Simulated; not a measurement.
CaB₆ (Pm-3m), relaxed and computed with several functionals (plane waves, PAW).

| functional | V (Å³/atom) | B₀ by P(V) fit (GPa) |
|---|---|---|
| r²SCAN | 10.12 | 155 |
| LDA | 9.76 | ? |
| HSE06 | 10.10 | 156 |
| PBEsol | 10.04 | 152 |

Problem. Fit a straight line to ln B₀ against ln V and predict the withheld value.

Solution. Least squares on the 3 shown rows: ln B₀ = 2.90 × ln V + (-1.663), with a scatter of 1 %. For LDA this gives 140. The run itself gave 160, far outside the scatter. The fitted volumes span only 10.04 to 10.12 Å³/atom, so the slope rests on small differences between functionals, and 9.76 lies far outside that range. Nor is the positive slope an effect of volume itself: under one functional, compression normally stiffens a crystal.

All cells were relaxed under the symmetry of their starts (and spin orders); stability against distortions was not tested throughout.

Potentials: the later of the program's two PAW sets.

The program is a plane-wave DFT code.
